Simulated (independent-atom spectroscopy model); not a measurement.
BaTe₂F₁₀: ion backscattering

Material: BaTe₂F₁₀, density 4.908 g/cm³ (from a DFT-relaxed cell). Simulated ion backscattering from a thin film (Rutherford cross sections with L'Ecuyer screening, mean atomic weights, no energy loss or resonances); ideal resolution, and atoms about as light as the ion give no peak.

Conditions: 0.1 MeV ¹H ions, scattering angle 165°.

```
energy (keV)  assignment  relative intensity  kinematic factor  cross section (b/sr)
        81.2           F                16.3            0.8117                  10.7
        96.9          Te               100.0            0.9694                   328
        97.2          Ba                57.4            0.9716                   376
```
